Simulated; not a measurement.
# As₂O₃ — ⁷⁵As nuclear quadrupole resonance

Cell: a Materials Project structure (computed, not necessarily an observed phase).

```xyz
20
Lattice="6.9025 0.0000 0.0000 0.0000 6.9025 0.0000 0.0000 0.0000 7.8870" Properties=species:S:1:pos:R:3 pbc="T T T"
As    5.3488    3.1261    0.8552
As    1.5538    3.7765    0.8552
As    1.8975    6.5773    3.0883
As    5.0050    0.3252    3.0883
As    3.1261    1.5538    7.0318
As    3.7765    5.3488    7.0318
As    6.5773    5.0050    4.7988
As    0.3252    1.8975    4.7988
O     4.7111    2.3598    7.2399
O     2.1914    4.5427    7.2399
O     1.2598    5.8111    4.5906
O     5.6427    1.0914    4.5906
O     2.3598    2.1914    0.6471
O     4.5427    4.7111    0.6471
O     5.8111    5.6427    3.2964
O     1.0914    1.2598    3.2964
O     0.0000    3.4513    3.9516
O     3.4513    0.0000    7.8789
O     3.4513    0.0000    3.9354
O     0.0000    3.4513    0.0081
```

Atoms are numbered from 1 in the order listed; like atoms form one site, named after its first atom.

The numbers come from a DFT calculation (PBE, plane waves and PAW, scalar-relativistic, 420 eV cutoff, Γ-centred 4×4×3 k-points, Fermi–Dirac smearing 0.02 eV).

⁷⁵As: I = 3/2, Q = 311.0 mb (year-2017 value). Static lattice, zero field.

Q: At which frequencies do the ⁷⁵As NQR lines lie?

A: For I = 3/2 there is one line, ν = (|C_Q|/2)(1 + η²/3)^½.

| site | atoms | V_zz (10²¹ V/m²) | C_Q (MHz) | η | line frequencies (MHz) |
| --- | --- | --- | --- | --- | --- |
| As | 1, 2, 3, 4, 5, 6, … | -25.0 | -188 | 0.15 | 94.3 |

At As V_zz stands upright on the plane through its three neighbours (within 4°).

The largest force is 0.6 eV/Å, so the atoms aren't at the calculated equilibrium and relaxing them would move these values.

The run took 56 s of wall time (56 s of CPU time) and 0.78 GiB at its peak, on 1 thread of Arm Neoverse V2 (aarch64; 8 cores open to the job, memory cap 2.5 GiB, no GPU), a shared host with a load of 0.7 a core.
